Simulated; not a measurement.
Bi2NiSe4:
```yaml
crystal:
  lattice:
    - [3.98469, 0.00000, 0.00000]
    - [-1.99235, 3.45085, 0.00000]
    - [0.00000, 0.00000, 46.00000]
  atoms:
    - { symbol: Se, position: [0.00000, 0.00000, 0.60710] }
    - { symbol: Bi, position: [0.66667, 0.33333, 0.42805] }
    - { symbol: Se, position: [0.66667, 0.33333, 0.52748] }
    - { symbol: Bi, position: [0.33333, 0.66667, 0.57195] }
    - { symbol: Se, position: [0.33333, 0.66667, 0.47252] }
    - { symbol: Ni, position: [0.00000, 0.00000, 0.50000] }
    - { symbol: Se, position: [0.00000, 0.00000, 0.39290] }
```
The run is spin-polarised; directions of the spins, atom by atom: 0 0 0 0 0 ↑ 0.
Free-standing layer in the xy plane with vacuum along z and no interaction between images.

Relaxed with r²SCAN+D4. Special points in fractions of this cell's reciprocal vectors: Γ (0.000, 0.000, 0.000); M (0.500, 0.000, 0.000); K (0.333, 0.333, 0.000).

**Question.** List the band energies nearest the valence-band maximum at these points for plane-wave PAW r²SCAN+D4.

**Answer.** In eV from the valence-band maximum; about four levels below and three above (degenerate sets whole), none deeper than 8.9 eV; points with the same levels are listed once.

```csv
k,below,above
Γ ↑,-1.09 -1.09 -0.46 -0.46 -0.43,1.33 2.17 2.40 2.40
M ↑,-2.22 -1.33 -0.86 -0.49,1.82 1.95 2.91
K ↑,-2.08 -2.08 -0.45 -0.45,2.24 2.67 2.67
Γ ↓,-1.05 -0.92 -0.92 -0.29,1.23 1.23 1.39
M ↓,-1.69 -1.62 -1.29 -1.23,0.96 1.18 1.93
K ↓,-1.58 -1.58 -1.37 -1.37,1.10 1.10 2.37
```

Space group P-3m1 (MnBi2Te4-type). The layer was typed in or built on a layer type; whether it exists free-standing was not checked. Symmetry was held in the r²SCAN+D4 relaxation; whether a distortion lowers the energy is not shown. Spin order of the final state: ferromagnetic, the only order run, not a proven ground state. The cell computed holds one magnetic atom, so no antiferromagnetic order was within reach. Other orbital occupations within this spin state were not tried. No Hubbard U is applied. Scalar-relativistic: spin–orbit coupling is off unless named, which matters more the heavier the elements.

Potentials: the later of the program's two PAW sets.
